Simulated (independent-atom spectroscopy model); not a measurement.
# CeAl₂: calculated X-ray and electron spectroscopy data

Density 4.942 g/cm³ (from a cell in the Crystallography Open Database); formula mass 194 g/mol; mass fractions Ce 72.2 %, Al 27.8 %.

**X-ray optical constants.** Computed refractive index n = 1 − δ + iβ (Henke tables, independent atoms, no near-edge structure). The attenuation length counts photoabsorption alone, and no critical angle is given where β exceeds 0.3 δ.

```
hν (eV)           δ          β  attenuation length (μm)  critical angle (°)
  91.84  -4.867e-03  1.839e-02                   0.0584                   –
    107  -1.484e-02  2.030e-02                   0.0454                   –
    399   3.111e-03  1.062e-03                    0.233                   –
    404   3.038e-03  1.030e-03                    0.237                   –
  524.9   1.833e-03  5.260e-04                    0.357                3.47
   1910   2.211e-04  7.381e-05                    0.700                   –
 6930.3   1.754e-05  2.913e-06                     4.89               0.339
 8047.8   1.348e-05  1.725e-06                     7.11               0.298
 9251.7   1.034e-05  1.045e-06                     10.2               0.261
12398.4   5.803e-06  3.561e-07                     22.3               0.195
```

The total electron density is 1.29 per Å³.

**Electron mean free paths.** Calculated: TPP-2M for λ, Dirac partial waves of free atoms for elastic scattering, and the effective attenuation length L = λ(1 − 0.738 ω), ω being the single-scattering albedo. The TPP-2M gap parameter is set to 0, which shortens the paths if the solid is an insulator. Both formulas are extrapolated above 2 keV.

TPP-2M valence count per formula unit: 15; free-electron plasmon energy 17.8 eV.

```
energy (eV)  inelastic λ (nm)  elastic (nm)  transport (nm)  albedo  attenuation length (nm)
        100             0.514         0.272            1.04   0.331                    0.388
        200             0.704         0.405            1.58   0.308                    0.544
        300             0.897         0.506            2.14   0.295                    0.702
       1000              2.11         0.998            7.30   0.224                     1.76
       1760              3.27          1.41            14.9   0.180                     2.84
       2120              3.80          1.59            19.1   0.166                     3.33
       5000              7.67          2.79            64.0   0.107                     7.06
      10000              13.8          4.52             182   0.070                     13.0
```

**Photoelectron survey.** Peak areas are calculated for a homogeneous solid (computed cross sections, dipole angular factors, TPP-2M paths, tabulated binding energies of the elements, no chemical shifts). The TPP-2M gap parameter is set to 0, which shortens the paths if the solid is an insulator. Listed are full shells bound by more than 14 eV, with kinetic energy above 150 eV and area above 1 % of the strongest (a doublet is listed only if both partners pass the cuts on binding and kinetic energy, and then whole if its stronger partner passes 1 %); Auger lines and the 2s levels of N, O and F are left out, and shallow levels are bands in real solids.

Conditions: photon energy 1486.7 eV, 54.7° between source and analyser.

```
binding energy (eV)  assignment  relative intensity
               17.0    Ce 5p3/2                 3.1
               19.8    Ce 5p1/2                 1.6
               37.8       Ce 5s                 1.6
               72.6       Al 2p                 6.8
              109.0       Ce 4d                43.9
              117.8       Al 2s                 9.4
              206.5    Ce 4p3/2                17.9
              223.2    Ce 4p1/2                 8.6
              291.0       Ce 4s                 7.0
              883.8    Ce 3d5/2               100.0
              902.4    Ce 3d3/2                67.6
             1187.0    Ce 3p3/2                26.6
             1274.0    Ce 3p1/2                 9.7
```
